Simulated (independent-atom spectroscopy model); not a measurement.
## Rb₃ScI₆: ion backscattering

Material: Rb₃ScI₆, density 3.424 g/cm³ (from a DFT-relaxed cell). Simulated ion backscattering from a thin film (Rutherford cross sections with L'Ecuyer screening, mean atomic weights, no energy loss or resonances); ideal resolution, and atoms about as light as the ion give no peak.

Input settings:

```yaml
task: "rbs"
elements: ["Rb", "Sc", "I"]
counts: [3, 1, 6]
density: 3.424   # g/cm^3
ion: "H"
ion_energy: 0.3   # MeV
scattering_angle: 165   # deg
```

Conditions: 0.3 MeV ¹H ions, scattering angle 165°.

| energy (keV) | assignment | relative intensity | kinematic factor | cross section (b/sr) |
| --- | --- | --- | --- | --- |
| 274.7 | Sc | 2.7 | 0.9157 | 6.50 |
| 286.4 | Rb | 24.7 | 0.9547 | 20.0 |
| 290.8 | I | 100.0 | 0.9693 | 40.5 |

Q: How do the shares of the listed intensity compare with the atomic fractions?

A: I: 78.5 % of the intensity, 60.0 % of the atoms; Rb: 19.4 % of the intensity, 30.0 % of the atoms; Sc: 2.1 % of the intensity, 10.0 % of the atoms. The Rutherford cross section grows roughly as Z².
